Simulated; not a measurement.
In the unnamed program at the PBE level (PAW), Li in the hcp (Mg type) structure (P6_3/mmc) relaxes to a = 3.054 Å, c = 5.004 Å. Li has 12 nearest neighbours from 3.05 Å (anticuboctahedral).

Electronic character: metallic (no gap).

The workflow started from a Materials Project entry (that database holds measured and hypothetical structures alike); the Crystallography Open Database files this formula in space group No. 194, but the cells were not matched. It is not the phase usual at ambient conditions (space group No. 229). The cell was relaxed with PBE under the symmetry of its start; its stability against distortions is not shown here. Axis ratios of metals converge slowly with the k-mesh, so a and c are less sure than the volume.

Potentials: the later of the program's two PAW sets.
